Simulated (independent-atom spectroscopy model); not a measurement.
Simulated primary fluorescence of a thick homogeneous sample (Sherman equation, xraylib cascade cross sections); no secondary enhancement or detector response. Only a fixed set of main lines is modelled (Kα, Kβ; from Sc Lℓ, Lη, Lα, Lβ1-4,6,15, Lγ1-3; from Gd Mα and Mβ, which are rough), and Siegbahn partners within 80 eV are merged at their weighted mean. Lines under 1 keV or 0.3 % are left out. Conditions: 22.163 keV photons, incidence 90°, take-off 30° from the surface.

Question: Which composition gives this spectrum?

```
energy (keV)  relative intensity
       4.285                0.35
       4.950                0.80
      11.908               100.0
      13.290                19.2
      13.469                 1.5
```

A. CsVBr₃
B. Cs₂VBr₅
C. Cs₂VBr₄
D. Cs₂V₂Br₃

Answer: A. Assignments: 4.285 Cs Lα1,2, 4.950 V Kα1,2, 11.908 Br Kα1,2, 13.290 Br Kβ1,3, 13.469 Br Kβ2. In a thick sample the intensity ratios also depend on absorption in the matrix, so the composition follows only by matching a full calculation.
